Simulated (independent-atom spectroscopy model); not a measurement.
Cr₈CoCu₃Se₁₆: electron backscattering and penetration

Material: Cr₈CoCu₃Se₁₆, density 5.654 g/cm³ (from a DFT-relaxed cell). Monte Carlo simulation with 6000 electron tracks, free-atom Dirac elastic cross sections and the Joy-Luo stopping power; no straggling, secondaries or channelling.

Beam tilt 60° from the normal.

```csv
beam (keV),backscatter coefficient,mean exit energy / beam energy,depth holding 99 % of tracks (nm),median deposition depth (nm),radius holding 90 % of exits (nm)
2,0.48,0.73,41,9.4,25
25,0.53,0.79,2200,580,1300
30,0.52,0.79,3000,820,1800
```

Run: 1.5 s of CPU time on 1 thread of Intel(R) Xeon(R) Processor @ 2.60GHz (shared host), peak memory 0.87 GiB.
